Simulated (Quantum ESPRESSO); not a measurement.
Field gradients of Rb(BH)$_{6}$ from the PAW reconstruction of the field gradient on a scalar-relativistic PBE ground state (a modified build of Quantum ESPRESSO, JTH datasets), 30 Ha, k-mesh 4×4×4 through Γ:

```
CELL_PARAMETERS angstrom
      0.00000     5.33106     5.49425
      5.49425     0.00000     5.49425
      5.49425     5.33106     0.00000
ATOMIC_POSITIONS crystal
  Rb 0.75000 0.75000 0.75000
  Rb 0.25000 0.25000 0.25000
  B  0.21152 0.05033 0.78848
  B  0.78848 0.94967 0.21152
  B  0.05033 0.21152 0.94967
  B  0.94967 0.78848 0.05033
  B  0.78591 0.21409 0.04779
  B  0.21409 0.78591 0.95221
  B  0.95221 0.04779 0.21409
  B  0.04779 0.95221 0.78591
  B  0.05451 0.78414 0.21586
  B  0.94549 0.21586 0.78414
  B  0.21586 0.94549 0.05451
  B  0.78414 0.05451 0.94549
  H  0.08782 0.36181 0.91218
  H  0.91218 0.63819 0.08782
  H  0.36181 0.08782 0.63819
  H  0.63819 0.91218 0.36181
  H  0.91620 0.08380 0.36585
  H  0.08380 0.91620 0.63415
  H  0.63415 0.36585 0.08380
  H  0.36585 0.63415 0.91620
  H  0.36901 0.90552 0.09448
  H  0.63099 0.09448 0.90552
  H  0.09448 0.63099 0.36901
  H  0.90552 0.36901 0.63099
```
The cell was made here from a computed Materials Project entry: strained by -2 % along the cube axis and by +1 % across it, atoms relaxed (PBE without dispersion, pw.x of Quantum ESPRESSO, symmetry kept). The parent is Rb(BH)6 in Fm-3; whether this form has been observed was not checked. Stability against distortions was not tested.

Vzz is the sum of three terms, each taken along its main axis: the smooth valence density, the ions (nucleus and frozen core) with the augmentation charges of all other spheres, and the all-electron minus smooth density in the atom's own sphere. The split hangs on the datasets.  Cores are frozen. Against all-electron runs on small test molecules, this scheme's |Vzz| missed by +19 % on B, −3 to +1 % on H.

| site | smooth valence density | ions and other spheres | own sphere | Vzz (a.u.) |
|---|---|---|---|---|
| B1 (atoms 3, 4, 5, 6) | -0.238 | 0.194 | [?] | [?] |
| B2 (atoms 7, 8, 9, 10) | -0.242 | 0.194 | [?] | [?] |
| B3 (atoms 11, 12, 13, 14) | -0.240 | 0.192 | [?] | [?] |
| H1 (atoms 15, 16, 17, 18) | -0.427 | 0.622 | [?] | [?] |
| H2 (atoms 19, 20, 21, 22) | -0.438 | 0.634 | [?] | [?] |
| H3 (atoms 23, 24, 25, 26) | -0.433 | 0.629 | [?] | [?] |

Question: Complete the blanks.

Answer: 
- B1 (atoms 3, 4, 5, 6), own sphere: -0.046
- B1 (atoms 3, 4, 5, 6), Vzz (a.u.): -0.091
- B2 (atoms 7, 8, 9, 10), own sphere: -0.049
- B2 (atoms 7, 8, 9, 10), Vzz (a.u.): -0.096
- B3 (atoms 11, 12, 13, 14), own sphere: -0.049
- B3 (atoms 11, 12, 13, 14), Vzz (a.u.): -0.096
- H1 (atoms 15, 16, 17, 18), own sphere: -0.001
- H1 (atoms 15, 16, 17, 18), Vzz (a.u.): 0.195
- H2 (atoms 19, 20, 21, 22), own sphere: -0.001
- H2 (atoms 19, 20, 21, 22), Vzz (a.u.): 0.195
- H3 (atoms 23, 24, 25, 26), own sphere: -0.001
- H3 (atoms 23, 24, 25, 26), Vzz (a.u.): 0.195
